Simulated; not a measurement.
## Single point on CmCl

System: model CmCl built from the CsCl structure and then distorted.

LAPW, all electrons; functional PBE; scalar relativity, no spin–orbit coupling, point nuclei. Coarse mesh: 2×2×2 (shift 0.5, 0.5, 0.5 mesh steps), σ = 0.15 eV (Fermi–Dirac). For a metal, stress, forces and moments on so few k-points can be far from the converged ones. The run is spin-unpolarised. With Cm in the cell, a run with spin could end lower. Open f shells can end in other states. Labels count atoms in the order given.

Extended XYZ with forces in eV/Å (energy in eV, pressure in GPa):

```xyz
2
Lattice="3.3388 -0.0571 0.0943 -0.0571 3.3961 -0.0296 0.0943 -0.0296 3.4971" Properties=species:S:1:pos:R:3:forces:R:3 pbc="T T T" free_energy=-862250.7282 pressure=-0.10
Cm    2.9063    2.4200    1.2109    0.1220    0.1495   -0.1423
Cl    4.6219    4.1431    2.9316   -0.1220   -0.1495    0.1423
```

Stress xx yy zz yz xz xy in GPa, positive in compression: -0.87 -0.06 0.63 -0.59 0.65 -0.58.

The same functional by all-electron full-potential LAPW, scalar-relativistic valence, Dirac core shells, point nucleus gives -0.04 GPa and force components within 0.002 eV/Å of those above. Absolute energies of the two aren't comparable.
